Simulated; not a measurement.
CaSi₂:
```
CELL_PARAMETERS angstrom
      1.92453     1.11113     9.95493
     -1.92453     1.11113     9.95493
      0.00000    -2.22226     9.95493
ATOMIC_POSITIONS crystal
  Ca 0.92022 0.92022 0.92022
  Ca 0.07978 0.07978 0.07978
  Si 0.65310 0.65310 0.65310
  Si 0.34690 0.34690 0.34690
  Si 0.18285 0.18285 0.18285
  Si 0.81715 0.81715 0.81715
```

Relaxed with PBEsol. Special points in fractions of this cell's reciprocal vectors: Γ (0.000, 0.000, 0.000); T (0.500, 0.500, 0.500); H2 (0.825, 0.175, 0.500); H0 (0.500, -0.175, 0.175); L (0.500, 0.000, 0.000); S0 (0.337, -0.337, 0.000); S2 (0.663, 0.000, 0.337); F (0.500, 0.000, 0.500).

### Question
List the band energies nearest the Fermi level at these points for the unnamed program at the PBEsol level (PAW).

### Answer
In eV from the Fermi level; about four levels below and three above (degenerate sets whole), none deeper than 8.9 eV; points with the same levels are listed once.

| k | below | above |
|---|---|---|
| Γ | -1.64 -1.64 -0.81 -0.81 | 0.88 1.09 1.09 |
| T | -0.86 -0.86 -0.59 -0.53 | 1.28 1.28 1.31 |
| H2 | -2.52 -2.40 -2.01 -1.94 | 0.34 1.49 2.09 |
| L | -2.33 -1.77 -1.53 -0.32 | 0.42 0.73 2.32 |
| S0 | -2.49 -2.43 -1.98 -1.97 | 0.33 1.51 2.04 |
| F | -2.31 -2.08 -1.74 -0.45 | 0.50 1.76 2.06 |

Space group R-3m. This is the six-layer rhombohedral (6R) stacking of CaSi₂, its well-known ambient phase, with puckered silicon layers between calcium layers. The cell was relaxed with PBEsol under the symmetry of its start; of distortions, only those at the zone centre were tested.

Potentials: the later of the program's two PAW sets.
